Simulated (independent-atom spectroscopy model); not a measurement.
Model calculation of the refractive index n = 1 − δ + i β from Henke atomic scattering factors, independent atoms; the tables cover 30 eV to 30 keV.

The intended calculation: Sr₅Sn₂As₆, density 4.899 g/cm³, photon energy 2984.3 eV.

Task: This was typed. What does the program do?

```yaml
formula: Sr6Sn2As5
density: 4.899   # g/cm3
photon_energy: 2984.3   # eV
```

Result: It runs and returns δ = 9.482e-05, β = 1.961e-05. The atom counts were typed in reverse order, Sr₆Sn₂As₅ for Sr₅Sn₂As₆. The sound input gives δ = 9.518e-05 and β = 1.902e-05.
